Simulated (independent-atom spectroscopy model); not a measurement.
X-ray reflectivity of MoSe₂ / SiO₂

Model calculation of the specular X-ray reflectivity by Parratt recursion with Névot-Croce roughness and Henke factors; no beam divergence or background; θ is the grazing angle of incidence, not 2θ. Photon energy 6930.3 eV; layers from the top.

```
layer  density (g/cm³)  thickness (nm)  roughness of its top (nm)
MoSe₂             5.89            3.66                       0.84
 SiO₂              2.2       substrate                       0.65
```

| θ (°) | log₁₀ R |
| --- | --- |
| 0.1 | -0.02 |
| 0.15 | -0.03 |
| 0.2 | -0.04 |
| 0.25 | -0.11 |
| 0.3 | -0.59 |
| 0.35 | -0.82 |
| 0.4 | -1.01 |
| 0.45 | -1.17 |
| 0.5 | -1.33 |
| 0.55 | -1.48 |
| 0.6 | -1.62 |
| 0.65 | -1.77 |
| 0.7 | -1.91 |
| 0.75 | -2.06 |
| 0.8 | -2.22 |
| 0.85 | -2.37 |
| 0.9 | -2.54 |
| 0.95 | -2.71 |
| 1 | -2.89 |
| 1.05 | -3.09 |
| 1.1 | -3.29 |
| 1.15 | -3.52 |
| 1.2 | -3.77 |
| 1.25 | -4.06 |
| 1.3 | -4.39 |
| 1.35 | -4.81 |
| 1.4 | -5.38 |
| 1.45 | -6.20 |
| 1.5 | -5.92 |
| 1.55 | -5.46 |
| 1.6 | -5.22 |
| 1.65 | -5.09 |
| 1.7 | -5.02 |
| 1.75 | -4.99 |
| 1.8 | -5.00 |
| 1.85 | -5.02 |
| 1.9 | -5.07 |
| 1.95 | -5.13 |
| 2 | -5.20 |
| 2.05 | -5.29 |
| 2.1 | -5.39 |
| 2.15 | -5.51 |
| 2.2 | -5.63 |
| 2.25 | -5.76 |
| 2.3 | -5.91 |
| 2.35 | -6.07 |
| 2.4 | -6.23 |
| 2.45 | -6.41 |
| 2.5 | -6.60 |
| 2.55 | -6.79 |

The reflectivity stays below one half from 0.3° on. Away from its ends the grid shows 1 minimum deeper than 0.02 in log₁₀ R, and log₁₀ R is -6.8 at 2.55°.
